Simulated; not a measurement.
Task: Each is relaxed and computed with an electronic-structure code at the r²SCAN level (PAW). Which is the only one with a gap?
A) AsRu, CsCl type
B) BAs, rock salt
C) AlGa3As4, P-4m2 (Pearson symbol tP8)
D) GaAs, CsCl type

Result: C, AlGa3As4, P-4m2 (Pearson symbol tP8). AlGa3As4: gap 1.29 eV (direct); GaAs: metal; AsRu: metal; BAs: metal. Constructed cells (a structure type filled with these elements, in neither database checked): GaAs, CsCl type; AsRu, CsCl type. Typed or built starts, not in the databases checked: AlGa3As4, P-4m2 (Pearson symbol tP8); BAs, rock salt. Not the usual ambient phase: GaAs, CsCl type; AsRu, CsCl type; BAs, rock salt. Unstable at this level: GaAs, CsCl type. All cells were relaxed under the symmetry of their starts (and spin orders); stability against distortions was not tested throughout. Rows with no word on spin ran without spin polarisation. Scalar-relativistic: spin–orbit coupling is off unless named, which matters more the heavier the elements.

Potentials: the earlier of the program's two PAW sets. The files were generated under PBE; for other functionals the program regenerates the frozen cores, and for LDA and PBEsol the local potential too.
